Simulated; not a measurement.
The relaxed structure here is a generated cell of NbP: the first start was made by a random draw of sites in a space group, and the end was not matched to a known phase here, so it may be hypothetical.

The end point of a relaxation of NbP. Space group Pm-3m (No. 221), CsCl type. The numbers are results of r2SCAN (plane waves to 500 eV, PAW, scalar-relativistic), not measurements.

```xyz
2
Lattice="3.1077 0.0000 0.0000 0.0000 3.1077 0.0000 0.0000 0.0000 3.1077" Properties=species:S:1:pos:R:3 pbc="T T T"
Nb     1.5539     1.5539     1.5539
P      0.0000     0.0000     0.0000
```

```json
{
  "volume_per_atom": "15.01 Å³",
  "band_gap": "no gap (metallic)",
  "Density of states at the Fermi level": "about 0.38 states/eV/atom (0.05 eV Fermi–Dirac broadening, 15×15×15 k-mesh)",
  "shortest_distances": "Nb–P 2.69 Å; Nb–Nb 3.11 Å; P–P 3.11 Å",
  "k-mesh": "15×15×15"
}
```

Band energies at high-symmetry points (eV from the Fermi level; labels of this space group; no spin-orbit coupling), from −5 eV up to 1.7 eV:

| point | energies |
|---|---|
| Γ | -3.48 -3.48 0.03 0.03 0.03 |
| X | -2.53 -2.53 -2.24 |
| M | -4.85 -4.85 -2.87 -0.13 -0.13 1.69 |
| R | – |

No spin polarisation in the result.

The run could not lose the symmetry of its start: the end is stationary, and may be a saddle point rather than a minimum.
